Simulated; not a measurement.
## Is this AlCu5 stable against decomposition?

The calculation used an electronic-structure code, DFT PBE, scalar-relativistic, plane waves, PAW. Settings: cutoff 420 eV, Γ-centred meshes spaced at most about 0.3 Å⁻¹, and about 0.25 Å⁻¹ or finer for metals (2π included), Gaussian smearing. No spin polarisation.

Energies over the elements count from the elements' standard structures at the same level, with no fitted energy shifts.

All energies are static (0 K, no zero-point motion).

The competitors are the elements and 6 reference phases of this chemical system (from databases or known types: Al2Cu, Al3Cu, Al3Cu2, Al4Cu9, AlCu, AlCu3), relaxed at the same level; other known phases may be missing.

The candidate was reached from: random cell.

```cif
data_structure
_symmetry_space_group_name_H-M 'P4/mmm'
_symmetry_Int_Tables_number 123
_cell_length_a 6.2810
_cell_length_b 6.2810
_cell_length_c 2.5260
_cell_angle_alpha 90.000
_cell_angle_beta 90.000
_cell_angle_gamma 90.000
_cell_volume 99.66
loop_
_atom_site_label
_atom_site_type_symbol
_atom_site_symmetry_multiplicity
_atom_site_Wyckoff_symbol
_atom_site_fract_x
_atom_site_fract_y
_atom_site_fract_z
_atom_site_occupancy
Al1 Al 1 c 0.50000 0.50000 0.00000 1
Cu1 Cu 4 m 0.31948 0.00000 0.50000 1
Cu2 Cu 1 a 0.00000 0.00000 0.00000 1
```

The lowest competing mixture at this composition:

```tsv
phase	space group	source	share of atoms	ΔE_f (eV/atom)
Cu	-	element	0.3333	-0.0001
AlCu3	Pmmn (No. 59)	Materials Project	0.6667	-0.192
```

The lowest database cell of Cu (-0.0001) lies slightly below the reference, hence the non-zero entry.

Question: What are the hull's energy here, the candidate's formation energy and its margin?

Answer: The hull lies at -0.128 eV/atom, the weighted sum of the last column. The candidate has 0.510 eV/atom, which is 0.64 eV/atom above it. The candidate matches no cell in the subsets of the Crystallography Open Database and the Materials Project at hand. The margin is far too high for a likely synthesis.
